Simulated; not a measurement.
SnO2:
```yaml
crystal:
  lattice:
    - [4.72263, 0.00000, 0.00000]
    - [0.00000, 4.72263, 0.00000]
    - [0.00000, 0.00000, 3.19022]
  atoms:
    - { symbol: Sn, position: [0.00000, 0.00000, 0.00000] }
    - { symbol: Sn, position: [0.50000, 0.50000, 0.50000] }
    - { symbol: O, position: [0.30607, 0.30607, 0.00000] }
    - { symbol: O, position: [0.80607, 0.19393, 0.50000] }
    - { symbol: O, position: [0.19393, 0.80607, 0.50000] }
    - { symbol: O, position: [0.69393, 0.69393, 0.00000] }
```

Tensor components refer to the Cartesian frame of this cell.

Question: Give the high-frequency dielectric tensor and the Born effective charge tensors of the independent atoms from DFPT, plane-wave PAW LDA.

Answer: 
ε∞:
```
4.43  0.00  0.00
0.00  4.43  0.00
0.00  0.00  4.77
```
Z* of atom 1 (Sn), rows: field, columns: displacement, in e:
```
4.12  0.46  0.00
0.46  4.12  0.00
0.00  0.00  4.53
```
Z* of atom 3 (O), rows: field, columns: displacement, in e:
```
-2.06  -0.73   0.00
-0.73  -2.06   0.00
 0.00   0.00  -2.27
```

Space group P4_2/mnm (rutile). Symmetry was held in the LDA relaxation; phonons on a q-mesh show no instability. Scalar-relativistic: spin–orbit coupling is off unless named, which matters more the heavier the elements.

Potentials: the later of the program's two PAW sets.
